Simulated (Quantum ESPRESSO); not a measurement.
**BeI2: field gradients at the nuclei**

```yaml
crystal:
  lattice:
    - [-3.13147, 5.80335, 3.04783]
    - [3.13147, -5.80335, 3.04783]
    - [3.13147, 5.80335, -3.04783]
  atoms:
    - { symbol: Be, position: [0.25000, 0.25000, 0.00000] }
    - { symbol: Be, position: [0.75000, 0.75000, 0.00000] }
    - { symbol: I, position: [0.61537, 0.28703, 0.90240] }
    - { symbol: I, position: [0.38463, 0.71297, 0.09760] }
    - { symbol: I, position: [0.88463, 0.78703, 0.67166] }
    - { symbol: I, position: [0.11537, 0.21297, 0.32834] }
```
Geometry: a computed entry of the Materials Project; it was not checked against measured cells. It is BeI2 in Ibam; whether this form has been observed was not checked. Stability against distortions was not tested.

Principal values are ordered |Vxx| ≤ |Vyy| ≤ |Vzz|, η = (Vxx − Vyy)/Vzz, and C_Q = eQVzz/h is given by its size. Cores are frozen. I had no test against all-electron runs. Spin–orbit coupling is left out, a limit on I.

Quadrupole moments taken as inputs (sizes, barn, from the tables of PySCF and pymatgen): ⁹Be 0.0529, ¹²⁷I 0.696.

Problem. What do the calculations give at each independent site (field gradients by a PBE PAW density (pw.x of a modified build of Quantum ESPRESSO, JTH datasets) with the all-electron reconstruction of Petrilli and co-workers, 20 Ha, k-mesh 5×5×5 through Γ)?

Solution. 
| site | site symmetry | Vzz (10²¹ V/m²) | η_Q | ∣C_Q∣ (MHz) |
|---|---|---|---|---|
| Be (atoms 1, 2) | 222 | under 0.2 | – | under 0.25 (⁹Be) |
| I (atoms 3, 4, 5, 6) | m | -36.76 | 0.07 | 619 (¹²⁷I) |
